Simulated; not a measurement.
NaHF2:
```cif
data_H3F6Na3
_chemical_formula_sum 'Na3 H3 F6'
_space_group_name_H-M_alt 'R-3m :H'
_space_group_IT_number 166
_space_group_name_Hall '-R 3 2"'
_cell_length_a 3.41638
_cell_length_b 3.41638
_cell_length_c 13.69833
_cell_angle_alpha 90.000
_cell_angle_beta 90.000
_cell_angle_gamma 120.000
loop_
_atom_site_label
_atom_site_type_symbol
_atom_site_symmetry_multiplicity
_atom_site_Wyckoff_symbol
_atom_site_fract_x
_atom_site_fract_y
_atom_site_fract_z
_atom_site_occupancy
Na1 Na 3 a 0.00000 0.00000 0.00000 1
H1 H 3 b 0.00000 0.00000 0.50000 1
F1 F 6 c 0.00000 0.00000 0.41718 1
```
(The calculation used a cell of 4 atoms; values per cell refer to that cell.)

Relaxed at zero pressure with the unnamed program at the r²SCAN+D4 level (PAW).

### Question
The volume is lowered by 3 % and shape and atoms relax at that volume. What pressure results, and how do the axes share the change?

### Answer
1.1 GPa; a -1.5 %, b -1.5 %, c 0.0 %; the energy rises by 1 meV/atom.

### Question
The gap sampled on the k-mesh is 7.84 eV before. And after?

### Answer
7.95 eV.

### Question
Give the new structure.

### Answer

Space group R-3m, hexagonal axes (No. 166); a = b = 3.3655 Å, c = 13.6920 Å, α = β = 90.00°, γ = 120.00°

| atom | site | symmetry | x | y | z |
|---|---|---|---|---|---|
| Na | 3a | -3m | 0.0000 | 0.0000 | 0.0000 |
| H | 3b | -3m | 0.0000 | 0.0000 | 0.5000 |
| F | 6c | 3m | 0.0000 | 0.0000 | 0.4173 |

The phase is kept; no other phase was compared at this pressure.

The first step of the workflow began from a Materials Project structure, measured or hypothetical; the Crystallography Open Database files this formula in space group No. 166, but the cells were not matched. Its standing as an ambient phase is unchecked. Symmetry was held in the r²SCAN+D4 relaxation; its stability against distortions is not shown here.

Potentials: the later of the program's two PAW sets.
